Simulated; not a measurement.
# Cr2OTe2 as a free-standing sheet: computed properties

Cr2OTe2:
```yaml
crystal:
  lattice:
    - [3.95942, 0.00000, 0.00000]
    - [0.00000, 3.95942, 0.00000]
    - [0.00000, 0.00000, 34.00000]
  atoms:
    - { symbol: O, position: [0.00000, 0.00000, 0.50000] }
    - { symbol: Cr, position: [0.00000, 0.50000, 0.50000] }
    - { symbol: Cr, position: [0.50000, 0.00000, 0.50000] }
    - { symbol: Te, position: [0.50000, 0.50000, 0.55617] }
    - { symbol: Te, position: [0.50000, 0.50000, 0.44383] }
```
The run is spin-polarised; directions of the spins, atom by atom: 0 ↑ ↓ 0 0.
The layer is periodic in x and y and isolated along z.

Method: DFT-PBE with PAW potentials. Lattice and atoms are relaxed at this level; other levels are named.

**Structure**

- In-plane lattice = a = 3.959 Å
- Distance between the outermost nuclei = 3.82 Å

**Electronic structure**

- Electronic character: metallic
- Work function: 4.40 eV

**Magnetism**

- Magnetic order = antiferromagnetic
- Net moment = 0.00 μB per atom

Space group P4/mmm (V2Se2O-type). The layer was typed in or built on a layer type; whether it exists free-standing was not checked. Symmetry was held in the PBE relaxation, as lowered by the spin order; its stability against distortions is not shown here. Spin order of the final state: antiferromagnetic, chosen from 5 collinear starts compared on coarse meshes (ties went to the first, and starts can fall back to one state), not a proven ground state. No Hubbard U is applied. The compound may be a true metal, but semilocal functionals without U, or a wrong spin order, can also close a gap. Spin–orbit coupling is left out wherever it is not named.

Potentials: the later of the program's two PAW sets.
